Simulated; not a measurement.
Relaxed Cu₃Au (Cu3Au type):

```
Cu3Au
1.0
    7.56101     0.00000     0.00000
    3.78050     3.78050     0.00000
    3.78050     0.00000     3.78050
Cu Au
6 2
Cartesian
  7.56101   1.89025   1.89025
 11.34151   1.89025   1.89025
  9.45126   1.89025   0.00000
  5.67076   1.89025   0.00000
  9.45126   0.00000   1.89025
  5.67076   0.00000   1.89025
  0.00000   0.00000   0.00000
  3.78050   0.00000   0.00000
```

A phonon eigenvector at R = (0.5, 0.5, 0.5) is frozen into this cell: atom i moves by Q times the vector below, so Q is the largest atomic displacement, in Å. The cell is held. It is one choice among 3 degenerate patterns. (q is in reciprocal vectors of the primitive cell; the cell shown is doubled to hold the pattern.)

```json
[
 {"atom": "Cu3", "x": "0.000", "y": "1.000", "z": "0.000"},
 {"atom": "Cu4", "x": "0.000", "y": "-1.000", "z": "0.000"},
 {"atom": "Cu5", "x": "0.000", "y": "0.000", "z": "-1.000"},
 {"atom": "Cu6", "x": "0.000", "y": "0.000", "z": "1.000"}
]
```

Atoms not listed stay in place.

Level of theory: PBE (plane waves to 420 eV, PAW, scalar-relativistic). k mesh 12×12×12 (Γ-centred), Fermi-Dirac smearing 0.05 eV. The energy includes the smearing's −TS. With partly filled bands, energies and forces of such displacements shift with the k mesh and the smearing. Cu3Au is run without spin polarisation. Cu3Au was relaxed with its symmetry unable to fall. Spin-orbit coupling is left out, though Au is heavy. ΔE is measured from the undisplaced structure.

| Q (Å) | ΔE (meV/cell) |
|---|---|
| -0.180 | 279 |
| -0.120 | 123 |
| -0.060 | 31 |
| 0.000 | 0 |
| 0.060 | 31 |
| 0.120 | 123 |
| 0.180 | 279 |

Task: Which DFPT wavenumber at R = (0.5, 0.5, 0.5) belongs to this mode?
(A) 171 cm⁻¹
(B) 217 cm⁻¹
(C) 135 cm⁻¹
(D) 64 cm⁻¹

Result: C, 135 cm⁻¹. The curvature of the scan gives 135 cm⁻¹

(A displaced cell: forces are minus the slopes of the energy, force constants its curvatures, and phonons follow from these.)
